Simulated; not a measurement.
SrTiO$_{2}$F:
```xyz
10
Lattice="3.9659 0.0000 0.0000 0.0000 3.9659 0.0000 0.0000 0.0000 8.0752" Properties=species:S:1:pos:R:3 pbc="T T T"
Sr     0.0000     0.0000     6.0564
Ti     1.9829     1.9829     0.0000
O      1.9829     0.0000     0.0000
O      0.0000     1.9829     0.0000
F      1.9829     1.9829     6.0564
Sr     0.0000     0.0000     2.0188
Ti     1.9829     1.9829     4.0376
O      1.9829     0.0000     4.0376
O      0.0000     1.9829     4.0376
F      1.9829     1.9829     2.0188
```
The run is spin-polarised; directions of the spins, atom by atom: 0 ↑ 0 0 0 0 ↓ 0 0 0.

Relaxed with r²SCAN. Special points in fractions of this cell's reciprocal vectors: Γ (0.000, 0.000, 0.000); X (0.000, 0.500, 0.000); M (0.500, 0.500, 0.000); Z (0.000, 0.000, 0.500); R (0.000, 0.500, 0.500); A (0.500, 0.500, 0.500).

**Question.** List the band energies nearest the Fermi level at these points for r²SCAN (plane waves, PAW).

**Answer.** In eV from the Fermi level; about four levels below and three above (degenerate sets whole), none deeper than 8.9 eV; points with the same levels are listed once. The run is metallic and its Fermi level is not converged in the k-mesh (12.54 eV on the self-consistent 10×10×5 mesh, 12.67 eV on a 16×16×8 mesh; Gaussian smearing 0.05 eV), so all levels share an uncertainty in their zero of about that difference.

```
k                            below                above
---  -----------------------------  -------------------
Γ ↑  -3.75 -3.75 -0.72 -0.72 -0.20  0.48 0.94 1.20 1.20
X ↑        -4.84 -4.81 -4.70 -0.58       0.94 1.24 1.55
M ↑        -5.01 -5.01 -3.30 -3.19       1.00 1.00 1.98
Z ↑  -3.80 -3.80 -0.57 -0.57 -0.18       0.45 1.07 1.07
R ↑        -5.06 -4.78 -4.77 -0.50       0.90 1.18 1.55
A ↑        -5.46 -5.46 -3.28 -3.21       1.01 1.01 2.15
```

Space group P4/mmm. The start of the workflow was typed in or built on a structure type; neither database checked (COD, Materials Project) lists it. Whether it is the stable phase at ambient conditions was not checked. The cell was relaxed with r²SCAN under the symmetry of its start, as lowered by the spin order; its stability against distortions is not shown here. Magnetic state: antiferromagnetic, chosen from 3 collinear starts compared on coarse meshes (ties went to the first, and starts can fall back to one state), not a proven ground state. Other orbital occupations within this spin state were not tried. No Hubbard U is applied. The compound may be a true metal, but semilocal functionals without U, or a wrong spin order, can also close a gap. Point labels and valley counts follow the cell and symmetry of the run, lower than the named group. Scalar-relativistic: spin–orbit coupling is off unless named, which matters more the heavier the elements.

Potentials: the earlier of the program's two PAW sets. The files were generated under PBE; for other functionals the program regenerates the frozen cores, and for LDA and PBEsol the local potential too.
